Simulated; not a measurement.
Input and command of a plane-wave DFT calculation:

```yaml
crystal:
  lattice:
    - [-5.6529436732, 0.0, 3.4692126021]
    - [5.6529436732, 0.0, 3.4692126021]
    - [0.0, 5.6529436732, -3.4692126021]
  atoms:
    - { symbol: Zr, position: [0.0, 0.2960865713, 0.2960865713] }
    - { symbol: Zr, position: [0.5, 0.7960865713, 0.2960865713] }
    - { symbol: Zr, position: [0.0, 0.7039134287, 0.7039134287] }
    - { symbol: Zr, position: [0.5, 0.2039134287, 0.7039134287] }
    - { symbol: Zr, position: [0.9539134287, 0.75, 0.2039134287] }
    - { symbol: Zr, position: [0.4539134287, 0.25, 0.2039134287] }
    - { symbol: Zr, position: [0.5460865713, 0.75, 0.7960865713] }
    - { symbol: Zr, position: [0.0460865713, 0.25, 0.7960865713] }
    - { symbol: P, position: [1.0, 0.0, 0.0] }
    - { symbol: "N", position: [0.5, 0.5, 0.0] }
    - { symbol: P, position: [0.25, 0.75, 0.5] }
    - { symbol: "N", position: [0.75, 0.25, 0.5] }
basis:
  ecutwfc: 420
kpoints:
  mp_grid: { grid: [8, 8, 8] }
hamiltonian:
  xc: pbesol
scf:
  occupations: { method: gaussian, width: 0.1 }
output:
  forces: true
  stress: true
  eigenvalues: true
relax:
  adjacent_minimum: "off"
  f_tol: 0.015
  max_steps: 60
  cell: { stress_tol: 0.15 }
```

```bash
dft run input.yaml --threads 2 --pin off --max-ram 5120MiB --backend cpu --events-out ev --progress --plain --runs-dir out
```

Processor: AMD EPYC (Zen 3), 2 threads, on a host shared with other jobs.

Problem. How long does it run, and how much memory does it take?

Solution. About 15 min on 2 threads of AMD EPYC (Zen 3), on a shared host, peak memory 1 GiB. It solves 70 bands at 59 k points (the mesh reduced by symmetry) with about 4327 plane waves (on the last cell), in 49 SCF iterations over 8 ionic steps.
